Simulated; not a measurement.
SiO₂ (space group R32)

```xyz
9
Lattice="3.9621 2.2875 2.6065 -3.9621 2.2875 2.6065 0.0000 -4.5750 2.6065" Properties=species:S:1:pos:R:3 pbc="T T T"
Si     1.7065     0.0000     3.9097
Si    -0.8533     1.4779     3.9097
Si    -0.8533    -1.4779     3.9097
O     -1.5133     0.0000     3.9097
O      0.7566    -1.3105     3.9097
O      0.7566     1.3105     3.9097
O      2.6408     0.0010     5.2130
O      2.6408    -0.0010     2.6065
O     -1.3195    -2.2875     5.2130
```

The atoms are displaced by Q × the pattern below (from a DFPT mode at Γ, largest move 1; Q in Å), at fixed cell.

```
atom       x       y       z
----  ------  ------  ------
Si1    0.000   0.424   0.046
Si2   -0.367  -0.212   0.046
Si3    0.367  -0.212   0.046
O4     0.000   1.000   0.006
O5    -0.866  -0.500   0.006
O6     0.866  -0.500   0.006
O7    -0.016  -0.009  -0.086
O8     0.016  -0.009  -0.086
O9     0.000   0.019  -0.086
```

Method: LDA (plane waves to 420 eV, PAW, scalar-relativistic). k mesh 7×7×7 (Γ-centred), Fermi-Dirac smearing 0.05 eV. Energies are smeared free energies. Left out: 4 of 13 points, with atoms too close for the PAW data. SiO2 was relaxed with its symmetry unable to fall. This structure of SiO2 comes from the Materials Project and wasn't matched to a measured cell, so whether it has been observed is unchecked; the measured ambient cells at hand have space group No. 92 or 136 or 152 or 180. ΔE is measured from the undisplaced structure.

The scan covers Q from -0.187 to 0.187 Å in 9 points.

Is this a single well or a double well?

A single well with its minimum at or next to zero displacement.

Which space group does the distorted structure have?

R3 (No. 146), lowered from R32.

Is the energy the same for equal positive and negative displacements?

Even: the same for both signs.

What is the energy change at Q = 0.187 Å?

5046 meV/cell.

What harmonic wavenumber does the curvature at Q = 0 give?

1025 cm⁻¹.

(For displaced atoms, the force is minus the slope of the energy, and its curvature is a force constant, which sets phonon frequencies.)
